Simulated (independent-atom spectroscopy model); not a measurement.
Calculated with the Sherman equation for a thick sample under monochromatic light: primary fluorescence only, ideal detector. Only a fixed set of main lines is modelled (Kα, Kβ; from Sc Lℓ, Lη, Lα, Lβ1-4,6,15, Lγ1-3; from Gd Mα and Mβ, which are rough), and Siegbahn partners within 80 eV are merged at their weighted mean. Lines under 1 keV or 0.3 % are left out. Conditions: 59.54 keV photons, incidence 60°, take-off 40° from the surface.

Task: Every element of the compound shows at least one peak. Which elements are present, and in what ratio?

| energy (keV) | relative intensity |
| --- | --- |
| 1.773 | 0.45 |
| 1.979 | 1.3 |
| 2.052 | 0.52 |
| 7.387 | 0.61 |
| 8.041 | 3.5 |
| 8.391 | 18.0 |
| 8.724 | 0.37 |
| 9.167 | 100.0 |
| 9.525 | 4.9 |
| 9.650 | 1.7 |
| 9.672 | 17.9 |
| 9.819 | 6.6 |
| 9.960 | 4.9 |
| 10.510 | 17.9 |
| 10.525 | 1.3 |
| 10.708 | 62.8 |
| 10.868 | 23.3 |
| 10.919 | 21.2 |
| 11.285 | 2.0 |
| 11.646 | 1.7 |
| 12.513 | 8.6 |
| 12.841 | 2.9 |
| 12.924 | 3.7 |

Result: Ir₃W. Assignments: 1.773 W Mα1,2, 1.979 Ir Mα1,2, 2.052 Ir Mβ, 7.387 W Lℓ, 8.041 Ir Lℓ, 8.391 W Lα1,2, 8.724 W Lη, 9.167 Ir Lα1,2, 9.525 W Lβ4, 9.650 Ir Lη, 9.672 W Lβ1, 9.819 W Lβ3, 9.960 W Lβ2,15, 10.510 Ir Lβ4, 10.525 Ir Lβ6, 10.708 Ir Lβ1, 10.868 Ir Lβ3, 10.919 Ir Lβ2,15, 11.285 W Lγ1, 11.646 W Lγ2,3, 12.513 Ir Lγ1, 12.841 Ir Lγ2, 12.924 Ir Lγ3. In a thick sample the intensity ratios also depend on absorption in the matrix, so the composition follows only by matching a full calculation.
